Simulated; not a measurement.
MoS₂:
Space group P6₃/mmc (No. 194); a = b = 3.1560 Å, c = 12.1258 Å, α = β = 90.00°, γ = 120.00°

| atom | site | symmetry | x | y | z |
|---|---|---|---|---|---|
| Mo | 2b | -6m2 | 0.0000 | 0.0000 | 0.2500 |
| S | 4f | 3m. | 0.3333 | 0.6667 | 0.1212 |

Relaxed at zero pressure with the unnamed program at the PBE+D3(BJ) level (PAW).

**Question.** The volume is raised by 3 % and shape and atoms relax at that volume. What pressure results, and how do the axes share the change?

**Answer.** -1.0 GPa; a 0.2 %, b 0.2 %, c 2.5 %; the energy rises by 2 meV/atom.

**Question.** The gap sampled on the k-mesh is 0.84 eV before. And after?

**Answer.** 0.98 eV.

**Question.** Give the new structure.

**Answer.** 
Space group P6₃/mmc (No. 194); a = b = 3.1636 Å, c = 12.4294 Å, α = β = 90.00°, γ = 120.00°

```
atom  site  symmetry       x       y       z
----  ----  --------  ------  ------  ------
Mo      2b      -6m2  0.0000  0.0000  0.2500
S       4f       3m.  0.3333  0.6667  0.1243
```

The phase is kept; no other phase was compared at this pressure.

Space group P6_3/mmc. The first step of the workflow began from a Materials Project structure, measured or hypothetical. Its sites differ from those of the usual phase in this space group: another stacking or structure type. The cell was relaxed with PBE+D3(BJ) under the symmetry of its start; its stability against distortions is not shown here. The run is not spin-polarised. Spin–orbit coupling is left out wherever it is not named.

Potentials: the later of the program's two PAW sets.
